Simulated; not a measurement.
Given:

SiC:
```yaml
crystal:
  lattice:
    - [0.00000, 2.17845, 2.17845]
    - [2.17845, 0.00000, 2.17845]
    - [2.17845, 2.17845, 0.00000]
  atoms:
    - { symbol: Si, position: [0.75000, 0.75000, 0.75000] }
    - { symbol: C, position: [0.00000, 0.00000, 0.00000] }
```

This is the PBEsol-relaxed structure.

Problem. All from DFT-PBEsol with PAW potentials, unless another level is named. Predict the HSE06 gap on the PBEsol cell.

Solution. 2.23 eV.

Problem. Give the smallest direct gap on the standard path.

Solution. 4.46 eV.

Problem. Give the electron effective mass.

Solution. 0.22, 0.22, 0.67 mₑ (principal values).

Problem. What about the conduction-band minimum?

Solution. at X (3 equivalent valleys).

Problem. And the weight of the conduction-edge state by species (Voronoi cells)?

Solution. Si 64 %, C 36 %.

Space group F-43m (zinc blende). The PBEsol relaxation kept the symmetry of its start.

Potentials: the earlier of the program's two PAW sets. The files were generated under PBE; for other functionals the program regenerates the frozen cores, and for LDA and PBEsol the local potential too.
